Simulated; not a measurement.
AcOsSi₃ (space group I4mm, from a cell of LaSi3Os)

The computed numbers are results of PBE, scalar-relativistic (no spin polarisation) in a plane-wave PAW code at 600 eV, 10×10×10 k-mesh, Gaussian smearing of 0.05 eV; PAW files: the program's generated set soft_2.

```xyz
5
Lattice="-2.1883 2.1883 5.0410 2.1883 -2.1883 5.0410 2.1883 2.1883 -5.0410" Properties=species:S:1:pos:R:3 pbc="T T T"
Ac    0.0000    0.0000   10.0989
Os    0.0000    0.0000    6.6081
Si    0.0000    0.0000    4.2057
Si    2.1883    0.0000    2.6201
Si    0.0000    2.1883    2.6201
```

The cell came from substitution into a structure type; whether the compound takes it is for experiment to say.

Which orbitals carry the states at the Fermi level, and how many states are there?

Within 0.1 eV of it: Si 3p 36 %, Os 5d 32 %, Ac 6d 13 % (shares among the projected shells). The density of states at the Fermi level is about 2 states/eV per cell, averaged over 0.3 eV.

Density of states (tetrahedra, averaged over 0.3 eV; states/eV per cell of 5 atoms; energy in eV from the Fermi level):

| E (eV) | DOS |
| --- | --- |
| -5.80 | 0.4 |
| -5.50 | 0.2 |
| -5.20 | 0.5 |
| -4.90 | 0.9 |
| -4.60 | 1.9 |
| -4.30 | 3.5 |
| -4.00 | 4.4 |
| -3.70 | 3.1 |
| -3.40 | 4.5 |
| -3.10 | 3.3 |
| -2.80 | 2.3 |
| -2.50 | 2.1 |
| -2.20 | 4.2 |
| -1.90 | 7.5 |
| -1.60 | 2.9 |
| -1.30 | 4.4 |
| -1.00 | 3.6 |
| -0.70 | 3.7 |
| -0.40 | 1.9 |
| -0.10 | 2.1 |
| 0.20 | 1.7 |
| 0.50 | 1.4 |
| 0.80 | 1.9 |
| 1.10 | 1.8 |
| 1.40 | 1.7 |
| 1.70 | 1.6 |
| 2.00 | 1.8 |
| 2.30 | 2.4 |
| 2.60 | 2.5 |
| 2.90 | 3.1 |
| 3.20 | 5.3 |
| 3.50 | 5.3 |
| 3.80 | 4.9 |
| 4.10 | 3.9 |
| 4.40 | 4.0 |
| 4.70 | 4.7 |
| 5.00 | 3.9 |

The calculation's cell holds 49 valence electrons, an odd number. Without magnetic order each band takes two, so one stays part-filled and the crystal must be a metal. (Only strong correlation, outside this picture, could make a Mott insulator of it.)

For elements this heavy, spin–orbit coupling would shift levels and gaps; it isn't included here. Spin polarisation wasn't tried.

Time and hardware: the PBE single point behind this (5 atoms in its input) took 4 min (wall time) on 4 threads (processor not recorded). The command was `dft run input.yaml --threads 4 --pin off --max-ram 6144MiB --backend cpu --events-out ev --progress --plain --runs-dir out`. The program was a development build.
